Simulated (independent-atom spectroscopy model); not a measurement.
Computed from tabulated neutron scattering lengths and cross sections; absorption goes as the wavelength, and magnetic scattering is left out. The tabulated length and coherent cross section of Ho come from different measurements.

Question: Work out the neutron scattering length density of HoTe₃ (density 7.822 g/cm³).

Answer: With a formula mass of 547.7 g/mol there are N = 0.008600 formula units per Å³; 1 fm = 10⁻⁵ Å.

```csv
element,atoms,b (fm),atoms × b
Ho,1,8.440,8.44
Te,3,5.680,17.04
```

The sum is 25.48 fm, so ρ = NΣb = 2.19 × 10⁻⁶ Å⁻², and total reflection ends at q = 4√(πρ) = 0.0105 Å⁻¹.
